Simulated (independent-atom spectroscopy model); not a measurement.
## Data sheet for LaAl₅Ni₂ from an independent-atom model

Density 4.792 g/cm³ (from a DFT-relaxed cell); formula mass 391 g/mol; mass fractions La 35.5 %, Al 34.5 %, Ni 30.0 %.

**Photon attenuation.** Mixture-rule values, computed from tabulated elemental coefficients (Elam et al. 2002): photoabsorption, coherent and incoherent scattering.

```
hν (keV)  μ/ρ (cm²/g)  half-value layer (mm)  photo (%)  coherent (%)  incoherent (%)
    15.5        43.82                 0.0330       97.4           2.3             0.2
   17.48        31.61                 0.0458       96.9           2.8             0.3
      20        21.93                 0.0660       96.1           3.4             0.5
    67.5        2.745                  0.527       90.9           4.3             4.8
   140.5       0.4654                   3.11       67.6           7.0            25.4
     150       0.4064                   3.56       64.3           7.1            28.7
     200       0.2402                   6.02       47.9           7.1            45.0
     307       0.1368                   10.6       25.4           5.5            69.1
     511      0.08994                   16.1       10.2           3.1            86.7
   661.7      0.07650                   18.9        6.4           2.2            91.3
```

**Photoelectron survey.** Peak areas are calculated for a homogeneous solid (computed cross sections, dipole angular factors, TPP-2M paths, tabulated binding energies of the elements, no chemical shifts). The TPP-2M gap parameter is set to 0, which shortens the paths if the solid is an insulator. Listed are full shells bound by more than 14 eV, with kinetic energy above 150 eV and area above 1 % of the strongest (a doublet is listed only if both partners pass the cuts on binding and kinetic energy, and then whole if its stronger partner passes 1 %); Auger lines and the 2s levels of N, O and F are left out, and shallow levels are bands in real solids.

Conditions: photon energy 1253.6 eV, 45° between source and analyser.

```tsv
binding energy (eV)	assignment	relative intensity
16.8	La 5p3/2	2.9
19.3	La 5p1/2	1.4
34.3	La 5s	1.4
66.2	Ni 3p3/2	20.2
68.0	Ni 3p1/2	10.4
72.6	Al 2p	23.0
102.5	La 4d5/2	26.6
105.3	La 4d3/2	18.3
110.8	Ni 3s	10.2
117.8	Al 2s	23.1
196.0	La 4p3/2	16.0
205.8	La 4p1/2	7.5
274.7	La 4s	5.8
836.0	La 3d5/2	100.0
852.7	Ni 2p3/2	94.3
853.0	La 3d3/2	67.4
870.0	Ni 2p1/2	47.2
1008.6	Ni 2s	19.5
```

**Electron-excited X-ray lines.** Calculated thin-foil intensities (RBEB ionisation, xraylib yields and rates) for an ideal detector. Only a fixed set of main lines is modelled (Kα, Kβ; from Sc Lℓ, Lη, Lα, Lβ1-4,6,15, Lγ1-3; from Gd Mα and Mβ, which are rough), and Siegbahn partners within 80 eV are merged at their weighted mean. Lines under 0.5 % are left out.

Conditions: 100 keV beam, spectrum up to 20 keV.

```
energy (keV)  assignment  relative intensity
       0.743       Ni Lℓ                 3.4
       0.760       Ni Lη                0.86
       0.851    Ni Lα1,2                45.4
       0.868      Ni Lβ1                12.5
       0.940    Ni Lβ3,4                 2.4
       1.487    Al Kα1,2               100.0
       1.554    Al Kβ1,3                 1.3
       4.121       La Lℓ                0.82
       4.649    La Lα1,2                21.1
       5.042      La Lβ1                 9.3
       5.062      La Lβ4                 1.4
       5.143      La Lβ3                 2.2
       5.384   La Lβ2,15                 3.5
       5.792      La Lγ1                 1.6
       6.069    La Lγ2,3                0.84
       7.472    Ni Kα1,2                42.5
       8.265    Ni Kβ1,3                 5.8
```

**Electron mean free paths.** Computed with TPP-2M (inelastic) and free-atom Dirac partial waves (elastic, transport); the effective attenuation length for overlayers is L = λ(1 − 0.738 ω) with albedo ω = λ/(λ + λ_tr). The TPP-2M gap parameter is set to 0, which shortens the paths if the solid is an insulator. Both formulas are extrapolated above 2 keV.

TPP-2M valence count per formula unit: 44; free-electron plasmon energy 21.1 eV.

| energy (eV) | inelastic λ (nm) | elastic (nm) | transport (nm) | albedo | attenuation length (nm) |
| --- | --- | --- | --- | --- | --- |
| 300 | 0.857 | 0.490 | 1.82 | 0.320 | 0.654 |
| 419 | 1.07 | 0.592 | 2.58 | 0.292 | 0.836 |
| 500 | 1.20 | 0.655 | 3.10 | 0.280 | 0.955 |
| 1000 | 2.00 | 0.995 | 7.20 | 0.217 | 1.68 |
| 1690 | 3.01 | 1.39 | 14.6 | 0.171 | 2.63 |
| 5000 | 7.27 | 2.92 | 72.0 | 0.092 | 6.78 |
| 8000 | 10.8 | 4.14 | 151 | 0.067 | 10.3 |
| 10000 | 13.0 | 4.88 | 214 | 0.058 | 12.5 |
